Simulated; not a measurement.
MoW (rock salt, Fm-3m) at seven volumes, DFT-PBEsol with PAW potentials, scaled uniformly. One row is withheld.

```
V (Å³/atom)  P (GPa)
-----------  -------
15.810         25.24
16.331         15.47
16.852          7.12
17.373          0.00
17.895         -6.08
18.416             ?
18.937        -15.73
```

Question: Fit the shown pressures and predict the withheld one.

Answer: P = (3/2)B₀(x^(7/2) − x^(5/2))[1 + (3/4)(B′ − 4)(x − 1)] with x = (V₀/V)^(2/3). Least squares on the six rows gives V₀ = 17.374 Å³/atom, B₀ = 219 GPa, B′ = 4.24. At V = 18.416, x = 0.9619 and P = -11.28 GPa. The run itself gave -11.28 GPa.

The start of the workflow was typed in or built on a structure type; neither database checked (COD, Materials Project) lists it. Its standing as an ambient phase is unchecked. Symmetry was held in the PBEsol relaxation. At this level the phase is mechanically unstable. No spin polarisation was allowed. Its formation energy is positive at this level, so the cell may be metastable or incomplete. Spin–orbit coupling is left out wherever it is not named.

Potentials: the earlier of the program's two PAW sets. The files were generated under PBE; for other functionals the program regenerates the frozen cores, and for LDA and PBEsol the local potential too.
